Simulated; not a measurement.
Al3V (Cu3Au type, Pm-3m) at seven volumes, plane-wave PAW LDA, scaled uniformly. One row is withheld.

```
V (Å³/atom)  P (GPa)
-----------  -------
12.810             ?
13.232          9.11
13.655          4.21
14.077         -0.01
14.499         -3.62
14.922         -6.73
15.344         -9.39
```

**Question.** Fit the shown pressures and predict the withheld one.

**Answer.** Third-order Birch–Murnaghan: P = (3/2)B₀(x^(7/2) − x^(5/2))[1 + (3/4)(B′ − 4)(x − 1)] with x = (V₀/V)^(2/3). Least squares on the six rows gives V₀ = 14.076 Å³/atom, B₀ = 129.9 GPa, B′ = 4.08. At V = 12.810, x = 1.0648 and P = 14.84 GPa. The run itself gave 14.83 GPa.

The workflow started from a Materials Project entry (that database holds measured and hypothetical structures alike); the Crystallography Open Database copy checked does not list it. Its standing as an ambient phase is unchecked. Symmetry was held in the LDA relaxation; its stability against distortions is not shown here. The run is not spin-polarised.

Potentials: the later of the program's two PAW sets.
